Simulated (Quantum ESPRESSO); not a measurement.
**Electric field gradients in SiO2 (changed cell)**

```
O2Si
1.0
    5.06907     0.00000     0.00000
   -2.53453     4.38994     0.00000
    0.00000     0.00000     8.55849
Si O
4 8
Direct
  0.66667   0.33333   0.94180
  0.33333   0.66667   0.44180
  0.66667   0.33333   0.55820
  0.33333   0.66667   0.05820
  0.00000   0.42126   0.00000
  0.57874   0.00000   0.50000
  0.57874   0.57874   0.00000
  0.00000   0.57874   0.50000
  0.42126   0.00000   0.00000
  0.42126   0.42126   0.50000
  0.66667   0.33333   0.75000
  0.33333   0.66667   0.25000
```
The cell was made here from a computed Materials Project entry: Si1 and its equivalents moved by 0.04 Å along (0.00, 0.00, 1.00), space group kept. The parent is SiO2 in P6₃22; whether this form has been observed was not checked. Stability against distortions was not tested.

Convention: |Vzz| is the largest principal value, η_Q = (Vxx − Vyy)/Vzz, |C_Q| = |eQVzz/h|. Cores are frozen. Against all-electron runs on small test molecules, this scheme's |Vzz| missed by −6 % on Si, −2 to +6 % on O. The structure is static (0 K, no zero-point motion).

Quadrupole moments taken as inputs (sizes, barn, from the tables of PySCF and pymatgen): ¹⁷O 0.0256.

### Question
What do the calculations give at each independent site (field gradients by PBE PAW (JTH datasets; density from pw.x of a modified build of Quantum ESPRESSO, gradients reconstructed from it by a script), 22.5 Ha, k-mesh 5×5×3 through Γ)?

### Answer
| site | site symmetry | Vzz (10²¹ V/m²) | η_Q | ∣C_Q∣ (MHz) |
|---|---|---|---|---|
| Si (atoms 1, 2, 3, 4) | 3 | 1.35 | 0.00 | – |
| O1 (atoms 5, 6, 7, 8, 9, 10) | 2 | 9.04 | 0.14 | 5.60 (¹⁷O) |
| O2 (atoms 11, 12) | 32 | 10.78 | 0.00 | 6.67 (¹⁷O) |
